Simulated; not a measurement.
BaF₂:
```
CELL_PARAMETERS angstrom
      4.40258     0.00000     0.00000
     -2.20129     3.81275     0.00000
      0.00000     0.00000     6.00812
ATOMIC_POSITIONS crystal
  Ba 0.33333 0.66667 0.25000
  Ba 0.66667 0.33333 0.75000
  F  0.00000 0.00000 0.50000
  F  0.00000 0.00000 0.00000
  F  0.66667 0.33333 0.25000
  F  0.33333 0.66667 0.75000
```

Relaxed with r²SCAN. Special points in fractions of this cell's reciprocal vectors: Γ (0.000, 0.000, 0.000); M (0.500, 0.000, 0.000); K (0.333, 0.333, 0.000); A (0.000, 0.000, 0.500); L (0.500, 0.000, 0.500); H (0.333, 0.333, 0.500).

### Question
List the band energies nearest the valence-band maximum at these points for plane-wave PAW r²SCAN with spin–orbit coupling.

### Answer
In eV from the valence-band maximum; about four levels below and three above (degenerate sets whole), none deeper than 8.9 eV; points with the same levels are listed once.

```tsv
k	below	above
Γ	-0.25 -0.25 0.00 0.00	7.17 7.17 7.48 7.48
M	-0.51 -0.51 -0.14 -0.14	7.74 7.74 7.93 7.93
K	-0.69 -0.69 -0.17 -0.17	6.65 6.65 8.48 8.48 8.48 8.48
A	-0.51 -0.51 -0.51 -0.51	8.89 8.89 8.89 8.89
L	-0.60 -0.60 -0.60 -0.60	8.23 8.23 8.23 8.23
H	-0.62 -0.62 -0.62 -0.62	8.38 8.38 8.39 8.39
```

Space group P6_3/mmc. The first step of the workflow began from a Materials Project structure, measured or hypothetical; the Crystallography Open Database copy checked does not list it. It is not the phase usual at ambient conditions (space group No. 225). The cell was relaxed with r²SCAN under the symmetry of its start; whether a distortion lowers the energy is not shown.

Potentials: the later of the program's two PAW sets.
